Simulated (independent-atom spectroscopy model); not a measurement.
Calculated thin-foil intensities (RBEB ionisation, xraylib yields and rates) for an ideal detector. Only a fixed set of main lines is modelled (Kα, Kβ; from Sc Lℓ, Lη, Lα, Lβ1-4,6,15, Lγ1-3; from Gd Mα and Mβ, which are rough), and Siegbahn partners within 80 eV are merged at their weighted mean. Lines under 0.5 % are left out. Conditions: 200 keV beam, spectrum up to 10 keV.

Problem. Every element of the compound shows at least one peak. Which elements are present, and in what ratio?

```
energy (keV)  relative intensity
       0.446                 7.2
       0.454                 2.4
       0.511                28.5
       0.518                10.0
       0.525               100.0
       0.590                 2.5
       3.313                24.2
       3.590                 2.8
       4.950                75.8
       5.427                10.0
```

In this model the signal per atom, relative to the largest, is 1.00 for the peak at 4.950, 0.495 for the peak at 0.525, 0.957 for the peak at 3.313.

Solution. KV₃O₈. Assignments: 0.446 V Lℓ, 0.454 V Lη, 0.511 V Lα1,2, 0.518 V Lβ1, 0.525 O Kα1,2, 0.590 V Lβ3,4, 3.313 K Kα1,2, 3.590 K Kβ1,3, 4.950 V Kα1,2, 5.427 V Kβ1,3. Intensity over signal per atom gives V 75.8/1.00 ≈ 76, O 100.0/0.495 ≈ 200, K 24.2/0.957 ≈ 25, in the ratio 3 : 8 : 1.
